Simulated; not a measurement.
TiPbO3 (tetragonal-perovskite type, space group P4mm)

```
CELL_PARAMETERS angstrom
      7.67810     0.00000     0.00000
      0.00000     3.83905     0.00000
      0.00000     0.00000     4.78148
ATOMIC_POSITIONS crystal
  Ti 0.25000 0.50000 0.48107
  Ti 0.75000 0.50000 0.48107
  Pb 0.00000 0.00000 0.04008
  Pb 0.50000 0.00000 0.04008
  O  0.25000 0.50000 0.84497
  O  0.75000 0.50000 0.84497
  O  0.25000 0.00000 0.36994
  O  0.75000 0.00000 0.36994
  O  0.00000 0.50000 0.36994
  O  0.50000 0.50000 0.36994
```

A phonon eigenvector at X = (0.5, 0.0, 0.0) is frozen into this cell: atom i moves by Q times the vector below, so Q is the largest atomic displacement, in Å. The cell is held. (q is in reciprocal vectors of the primitive cell; the cell shown is doubled to hold the pattern.)

| atom | x | y | z |
|---|---|---|---|
| Ti1 | 0.000 | 0.000 | -0.204 |
| Ti2 | 0.000 | 0.000 | 0.204 |
| Pb3 | -0.025 | 0.000 | 0.000 |
| Pb4 | 0.025 | 0.000 | 0.000 |
| O5 | 0.000 | 0.000 | 0.264 |
| O6 | 0.000 | 0.000 | -0.264 |
| O7 | 0.000 | 0.000 | 0.149 |
| O8 | 0.000 | 0.000 | -0.149 |
| O9 | 1.000 | 0.000 | 0.000 |
| O10 | -1.000 | 0.000 | 0.000 |

Computed with PBE (plane waves to 420 eV, PAW, scalar-relativistic). k mesh 5×9×7 (Γ-centred), Fermi-Dirac smearing 0.05 eV. Left out: 6 of 13 points, with atoms too close for the PAW data. Spin-orbit coupling is left out, though Pb is heavy. TiPbO3 is run without spin polarisation. TiPbO3 was relaxed with its symmetry unable to fall.

```csv
Q (Å),−dE/dQ from forces (eV/Å)
-0.090,4.968
-0.060,3.263
-0.030,1.617
0.000,0.000
0.030,-1.617
0.060,-3.263
0.090,-4.968
```

What harmonic wavenumber does the curvature at Q = 0 give?

611 cm⁻¹. E″ = 53.75 eV/Å², M = Σ mᵢ|uᵢ|² = 39.2 u, ν̃ = 521.5·√(|E″|/M).

(For displaced atoms, the force is minus the slope of the energy, and its curvature is a force constant, which sets phonon frequencies.)
